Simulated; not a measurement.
**Fast substrates for surface-wave filters**

A short materials screen. A thin piezoelectric film on a fast substrate raises the frequency that a given finger pitch reaches and keeps the wave at the surface.

The reference row is Si. Isotropic (polycrystal) averages. Wavelength 2 μm (twice a pitch of 1.0 μm); target 3.5 GHz. All rows have a gap at this level.

**Data**

Computed with a plane-wave PAW program. v_l, v_t: LDA, elastic tensor, Hill average; density: LDA, relaxed cell.

The figures follow from the printed values by these rules: ν = (v_l² − 2v_t²)/(2(v_l² − v_t²)); v_R ≈ v_t (0.87 + 1.12ν)/(1 + ν); f = v_R/wavelength; pitch = v_R/2f.

| crystal | v_l (km/s) | v_t (km/s) | density (g/cm³) | Poisson ratio | Rayleigh speed (km/s) | frequency (GHz) | pitch for the target (nm) |
|---|---|---|---|---|---|---|---|
| monoclinic HfO2 | 5.73 | 3.18 | 10.48 | 0.277 | 2.939 | 1.47 | 420 |
| ZnSnO3 (R3c) | 6.60 | 3.39 | 7.05 | 0.321 | 3.155 | 1.58 | 451 |
| SiO2 (Ama2, oS24) | 5.21 | 3.59 | 2.23 | 0.048 | 3.164 | 1.58 | 452 |
| LaScO3 (Pnma) | 7.01 | 3.81 | 6.05 | 0.290 | 3.529 | 1.76 | 504 |
| monoclinic ZrO2 | 7.20 | 4.00 | 6.01 | 0.277 | 3.697 | 1.85 | 528 |
| 6H-GaN | 7.49 | 4.24 | 6.29 | 0.264 | 3.910 | 1.96 | 559 |
| TiO2 (Pbcn, oP12) | 9.05 | 4.59 | 4.48 | 0.327 | 4.276 | 2.14 | 611 |
| Si (diamond type), reference | 8.74 | 5.17 | 2.37 | 0.231 | 4.740 | 2.37 | 677 |
| sapphire (α-Al2O3) | 10.80 | 6.33 | 4.07 | 0.238 | 5.811 | 2.91 | 830 |

Started from generated or typed cells, with no claim that the phase is known: 6H-GaN. Runs started from generated or typed cells of the structure named: LaScO3; monoclinic ZrO2; Si; sapphire. No claim is made that this is a known or stable phase: SiO2 (Ama2, oS24). Known as high-pressure phases, here at zero pressure: TiO2 (Pbcn, oP12). Spin–orbit coupling is left out unless named.

**Worked example**

Arithmetic for ZnSnO3:

- ν = (6.60² − 2 × 3.39²)/(2 × (6.60² − 3.39²)) = 0.321
- v_R = 3.39 × (0.87 + 1.12 × 0.321)/(1 + 0.321) = 3.155 km/s
- f = 3.155/2 = 1.58 GHz
- pitch for the target: 500 × 3.155/3.5 = 451 nm

For Si, step by step:

1. ν = (8.74² − 2 × 5.17²)/(2 × (8.74² − 5.17²)) = 0.231
2. v_R = 5.17 × (0.87 + 1.12 × 0.231)/(1 + 0.231) = 4.740 km/s
3. f = 4.740/2 = 2.37 GHz
4. pitch for the target: 500 × 4.740/3.5 = 677 nm

**Result**

In order of Rayleigh speed, highest first: sapphire (5.811 ± 0.31), Si (4.740 ± 0.25), TiO2 (Pbcn, oP12) (4.276 ± 0.24), 6H-GaN (3.910 ± 0.21) ≈ monoclinic ZrO2 (3.697 ± 0.20) ≈ LaScO3 (3.529 ± 0.19), SiO2 (Ama2, oS24) (3.164 ± 0.15) ≈ ZnSnO3 (3.155 ± 0.17) ≈ monoclinic HfO2 (2.939 ± 0.16). The ± follows from allowances picked for this note (v_l 5 %, v_t 5 %, 3 % for the model), carried to first order and added in quadrature; ≈ joins neighbours closer than their two ± added in quadrature. On this figure 1 of 8 candidates do clearly better than the reference.

The usual expectation is that Rayleigh speed falls with density (speed goes as √(modulus/density), and light-element solids have the best ratio). These rows show that weakly (rank correlation −0.58 over 9 rows); without SiO2 (Ama2, oS24) it is −0.90.

**Caveats**

Single-crystal speeds depend on cut and direction, and the film changes the speed. Where several phases of a formula are at hand, those over 0.1 eV/atom above the lowest were not drawn (by r²SCAN where it compared them, else by the largest value; a layered or molecular lowest phase counts only with a dispersion term); other phases could lie lower still. The rows are a sample of crystals with v_t over 3 km/s, picked without regard to agreement with measurement. Limits of the draw: gap over 0.3 eV, v_l over 1.45 v_t, v_t over 3 km/s; for moduli and speeds, an anisotropy index under 2.5, no layered crystals; no unfamiliar magnets, and cubic perovskites only if shown or known to be stable. As a rule kept out of such tables: 4f compounds, open-shell compounds run without a Hubbard term, cells found unstable in the tests at hand, cells close to a higher symmetry, and runs set to a pressure or over 12 % in volume from the crystal's fullest run.
